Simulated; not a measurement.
## PO2 and its competing phases

The calculation used DFT PBE, scalar-relativistic, plane waves, PAW. Settings: cutoff 420 eV, Γ-centred meshes spaced at most about 0.3 Å⁻¹, and about 0.25 Å⁻¹ or finer for metals (2π included), Gaussian smearing. No spin polarisation.

Formation energies are uncorrected and refer to the elements' standard structures at the same level (O₂ as a molecule). The references include black phosphorus.

Temperature and zero-point effects are left out. A magnetic state wasn't ruled out in cells without spin, among them PO2 Im-3m. The reference form of P is held partly by dispersion forces, which this level lacks.

The competitors are the elements and 2 reference phases of this chemical system (from databases or known types: P2O3, P2O5), relaxed at the same level; some compounds that the Crystallography Open Database lists (P2O9, P4O7) aren't among them, so the margin is a lower bound.

The candidate was reached from: 4-connected net, bridging atoms on its edges, bridges bent.

```
CELL_PARAMETERS angstrom
-4.76647 4.76647 4.76647
4.76647 -4.76647 4.76647
4.76647 4.76647 -4.76647
ATOMIC_POSITIONS crystal
P 0.50000 0.75000 0.25000
P 0.75000 0.25000 0.50000
P 0.75000 0.50000 0.25000
P 0.50000 0.25000 0.75000
P 0.25000 0.75000 0.50000
P 0.25000 0.50000 0.75000
O 0.64597 0.00000 0.35403
O 0.64597 0.64597 0.29194
O 0.35403 0.70806 0.35403
O 0.35403 0.64597 0.00000
O 0.70806 0.35403 0.35403
O 0.64597 0.29194 0.64597
O 0.00000 0.35403 0.64597
O 0.64597 0.35403 0.00000
O 0.00000 0.64597 0.35403
O 0.35403 0.00000 0.64597
O 0.35403 0.35403 0.70806
O 0.29194 0.64597 0.64597
```

The lowest competing mixture at this composition:

```json
{"phase": "P", "space group": "-", "source": "element", "share of atoms": "0.0667", "ΔE_f (eV/atom)": "-0.0005"}
{"phase": "P2O5", "space group": "Fdd2 (No. 43)", "source": "COD", "share of atoms": "0.9333", "ΔE_f (eV/atom)": "-1.931"}
```

The lowest database cell of P (-0.0005) lies slightly below the reference, hence the non-zero entry.

Problem. What are the hull's energy here, the candidate's formation energy and its margin?

Solution. The hull lies at -1.802 eV/atom, the weighted sum of the last column. The candidate has -1.222 eV/atom, which is at least 0.58 eV/atom above it. The candidate matches no cell in the subsets of the Crystallography Open Database and the Materials Project at hand. The margin is far too high for a likely synthesis.
